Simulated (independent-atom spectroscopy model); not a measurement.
## Angle-resolved photoemission from 0.41 nm ZnO on SrTiO₃

Simulated: angle-resolved photoelectron peak ratio of a uniform film on a substrate, with effective attenuation lengths from TPP-2M inelastic mean free paths (nominal band gaps) corrected for elastic scattering by the single-scattering albedo, Dirac-Hartree-Slater cross sections, magic-angle geometry in the dipole approximation. Angles are from the surface normal. Film ZnO (5.13 g/cm³) on SrTiO₃ (5.12 g/cm³), photon energy 9251.7 eV, peaks Zn 2s (film) and Ti 1s (substrate).

Attenuation lengths: 10.5 nm for the film peak in the film, 6.04 nm for the substrate peak in the film and 5.83 nm in the substrate.

The ratio is R = R∞·[1 − exp(−d/(L_f cos θ))]/exp(−d/(L_s cos θ)), with L_f and L_s the first two lengths and R∞ = 0.8236 the ratio of the bulk signals, which holds the third.

```
emission angle (°)  film/substrate ratio
                 0                0.0336
                10                0.0342
                20                0.0359
                30                0.0391
                40                0.0446
                45                0.0485
                50                0.0538
                55                0.0608
```
